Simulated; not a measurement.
Relaxed-ion elastic tensor of SiGe in space group R-3m (No. 166; Si on 6c, Ge on 6c) in GPa (Voigt order), PBEsol in a plane-wave PAW code; density 3.93 g/cm³, 21.27 Å³ per atom.

|  | 1 | 2 | 3 | 4 | 5 | 6 |
|---|---|---|---|---|---|---|
| 1 | 165 | 44.2 | 34.9 | -12.3 | 0.0 | 0.0 |
| 2 | 44.2 | 165 | 34.9 | 12.3 | 0.0 | 0.0 |
| 3 | 34.9 | 34.9 | 171 | 0.0 | 0.0 | 0.0 |
| 4 | -12.3 | 12.3 | 0.0 | 50.8 | 0.0 | 0.0 |
| 5 | 0.0 | 0.0 | 0.0 | 0.0 | 50.8 | -12.3 |
| 6 | 0.0 | 0.0 | 0.0 | 0.0 | -12.3 | 60.3 |

Q: Is the crystal mechanically stable?

A: Yes: the smallest eigenvalue of C is 42.4 GPa.

Q: Work out the Voigt, Reuss and Hill averages.

A: K_V = 81.0, K_R = 81.0, K_H = 81.0; G_V = 58.2, G_R = 55.0, G_H = 56.6 GPa.

Q: Give Young's modulus, Poisson's ratio, Pugh's ratio and the universal anisotropy index.

A: E = 9KG/(3K + G) = 138 GPa; ν = 0.22; K/G = 1.43 (brittle by the Pugh limit of 1.75); A_U = 5G_V/G_R + K_V/K_R − 6 = 0.29.

Q: Estimate the sound speeds and the Debye temperature.

A: v_l = √((K + 4G/3)/ρ) = 6310 m/s, v_t = √(G/ρ) = 3790 m/s, mean 4200 m/s; Θ = (h/k)(3n/4πV)^(1/3) v_m = 451 K.

Q: Solve the Christoffel equation for the three sound speeds along x, y, z.

A: Eigenvalues of C_ijkl n_j n_l equal ρv². In km/s, slowest first: x 3.28, 4.18, 6.48; y 3.55, 3.92, 6.50; z 3.59, 3.59, 6.60.

Q: How much does each axis shrink under pressure?

A: Linear compressibilities β_i = Σ_j S_ij (j = 1 to 3): x 4.1, y 4.1, z 4.2 per TPa.

The start of the workflow was typed in or built on a structure type; neither database checked (COD, Materials Project) lists it. Whether it is the stable phase at ambient conditions was not checked. The PBEsol relaxation kept the symmetry of its start; of distortions, only those at the zone centre were tested.

Potentials: the earlier of the program's two PAW sets. The files were generated under PBE; for other functionals the program regenerates the frozen cores, and for LDA and PBEsol the local potential too.
